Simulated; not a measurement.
# TiSi: a jump of Pb

The calculation used DFT PBE, scalar-relativistic, plane waves, PAW. Run with 420 eV cutoff, 4×4×4 k-mesh, shifted by half a step, Gaussian smearing of 0.10 eV, no spin polarisation.

In a supercell of 16 host sites, Pb trades places with a neighbouring Si vacancy, moving 1.77 Å between the relaxed ends. Climbing-image nudged elastic band at fixed cell with images 0 (start) to 6 (end), the path measured over all atoms, converged to 0.05 eV/Å; the order of the saddle wasn't checked, and the small cell leaves errors of about a tenth of an eV.

Spin-orbit coupling is left out, which matters for the bands and energies of heavy elements.

Command:

```bash
dft run input.yaml --threads 4 --pin off --max-ram 10240MiB --backend cpu --events-out ev --progress --plain --runs-dir out
```

Input:

```yaml
crystal:
  lattice:
    - [0.0, 3.6496799007, -5.0079451032]
    - [0.0, 3.6496799007, 5.0079451032]
    - [6.5316152239, 0.0, 0.0]
  atoms:
    - { symbol: Ti, position: [0.9562245186, 0.3116793388, 0.6824553214] }
    - { symbol: Ti, position: [0.4326256318, 0.8337345669, 0.6776394783] }
    - { symbol: Ti, position: [0.0736520642, 0.6922581368, 0.3295588328] }
    - { symbol: Ti, position: [0.5597816202, 0.1552954092, 0.3077124392] }
    - { symbol: Ti, position: [0.9491761083, 0.8153258032, 0.8225640767] }
    - { symbol: Ti, position: [0.4242971393, 0.2929588166, 0.8553190206] }
    - { symbol: Ti, position: [0.06165148, 0.1870930228, 0.1752819476] }
    - { symbol: Ti, position: [0.5685938468, 0.7052890128, 0.162417453] }
    - { symbol: Pb, position: [0.643222428, 0.5253359115, 0.5366759694] }
    - { symbol: Si, position: [0.2046506002, 0.080879796, 0.5362134812] }
    - { symbol: Si, position: [0.8148215598, 0.9571968512, 0.4594386649] }
    - { symbol: Si, position: [0.2027202063, 0.5518141901, 0.9566659425] }
    - { symbol: Si, position: [0.7035728902, 0.0568535457, 0.9469376994] }
    - { symbol: Si, position: [0.806538441, 0.4495157243, 0.0486280932] }
    - { symbol: Si, position: [0.2963763654, 0.9368649742, 0.0466445781] }
basis:
  ecutwfc: 420
  xc_grid: 2
kpoints:
  mp_grid: { grid: [4, 4, 4], shift: [0.5, 0.5, 0.5] }
hamiltonian:
  xc: pbe
scf:
  occupations: { method: gaussian, width: 0.1 }
output:
  forces: true
neb:
  images: 5
  f_tol: 0.05
  max_iterations: 70
  order_check: false
  final_atoms:
    - { symbol: Ti, position: [0.9263479294, 0.3077418578, 0.670441174] }
    - { symbol: Ti, position: [0.4402183639, 0.844704592, 0.6922875493] }
    - { symbol: Ti, position: [0.0437754969, 0.6883206743, 0.3175446853] }
    - { symbol: Ti, position: [0.5673743554, 0.1662654188, 0.3223605282] }
    - { symbol: Ti, position: [0.938348517, 0.8129069723, 0.824718053] }
    - { symbol: Ti, position: [0.4314061648, 0.2947109917, 0.8375825479] }
    - { symbol: Ti, position: [0.0508238863, 0.1846741873, 0.1774359242] }
    - { symbol: Ti, position: [0.5757028694, 0.7070411905, 0.1446809729] }
    - { symbol: Pb, position: [0.3567776026, 0.4746640941, 0.4633240167] }
    - { symbol: Si, position: [0.1851784461, 0.0428031768, 0.5405613469] }
    - { symbol: Si, position: [0.7953493727, 0.919120182, 0.4637865195] }
    - { symbol: Si, position: [0.1934615633, 0.5504842796, 0.9513718966] }
    - { symbol: Si, position: [0.7036236156, 0.0631350274, 0.9533554166] }
    - { symbol: Si, position: [0.7972798023, 0.4481857997, 0.0433340743] }
    - { symbol: Si, position: [0.2964271143, 0.9431464558, 0.0530622962] }
```

Course of the band:

| iteration | largest band force (eV/Å) | climbing image | energies over image 0 (eV) |
| --- | --- | --- | --- |
| 1 | 1.059 | none | 0.000 0.168 0.425 0.535 0.425 0.168 0.000 |
| 2 | 0.517 | none | 0.000 0.103 0.260 0.335 0.260 0.103 0.000 |
| 3 | 0.213 | 3 | 0.000 0.075 0.212 0.274 0.212 0.075 0.000 |
| 4 | 0.081 | 3 | 0.000 0.072 0.205 0.265 0.205 0.072 0.000 |
| 5 | 0.022 | 3 | 0.000 0.071 0.202 0.263 0.202 0.071 0.000 |

Final band:

| image | path (Å) | E − E(0) (eV) | Pb x (Å) | Pb y (Å) | Pb z (Å) | force on Pb (eV/Å) |
| --- | --- | --- | --- | --- | --- | --- |
| 0 | 0.00 | 0.000 | 3.505 | 4.265 | -0.590 | 0.01 |
| 1 | 0.31 | 0.071 | 3.439 | 4.081 | -0.408 | 0.36 |
| 2 | 0.62 | 0.202 | 3.356 | 3.870 | -0.205 | 0.34 |
| 3 | 0.94 | 0.263 | 3.266 | 3.650 | 0.000 | 0.00 |
| 4 | 1.25 | 0.202 | 3.176 | 3.430 | 0.205 | 0.34 |
| 5 | 1.56 | 0.071 | 3.092 | 3.218 | 0.408 | 0.36 |
| 6 | 1.87 | 0.000 | 3.026 | 3.034 | 0.590 | 0.01 |

Barrier 0.26 eV. The run took 16 min on 4 threads of Intel(R) Xeon(R) Processor @ 2.50GHz (Skylake/Cascade Lake), on a shared host, peak memory 2.9 GiB.